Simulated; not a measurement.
Polymorphs of MoIr, each relaxed with DFT-PBE with PAW potentials:

A: Pmma
a = 4.455 Å, b = 2.773 Å, c = 4.845 Å, α = β = γ = 90.00°

| atom | site | symmetry | x | y | z |
|---|---|---|---|---|---|
| Ir | 2f | mm2 | 0.2500 | 0.5000 | 0.6751 |
| Mo | 2e | mm2 | 0.2500 | 0.0000 | 0.1705 |

B: L1₀ or tetragonal B2 (P4/mmm)
a = b = 2.764 Å, c = 3.921 Å, α = β = γ = 90.00°

```
atom  site  symmetry       x       y       z
----  ----  --------  ------  ------  ------
Ir      1a     4/mmm  0.0000  0.0000  0.0000
Mo      1d     4/mmm  0.5000  0.5000  0.5000
```

C: rock salt (Fm-3m)
a = b = c = 5.1756 Å, α = β = γ = 90.00°

```tsv
atom	site	symmetry	x	y	z
Ir	4a	m-3m	0.0000	0.0000	0.0000
Mo	4b	m-3m	0.5000	0.5000	0.5000
```

**Question.** Order them by energy per atom at 0 K (lowest first) at the level PBE.

**Answer.** A (+0 meV/atom), B (+27 meV/atom), C (+1090 meV/atom)

Typed or built starts, not in the databases checked: B; C. Standing as an ambient phase not checked: A. All cells were relaxed under the symmetry of their starts (and spin orders); stability against distortions was not tested throughout. Rows with no word on spin ran without spin polarisation. Scalar-relativistic: spin–orbit coupling is off unless named, which matters more the heavier the elements.

Energies hold the estimated change up to a 700 eV cutoff; steps of a few meV lie near the error of the meshes.

Potentials: the later of the program's two PAW sets.
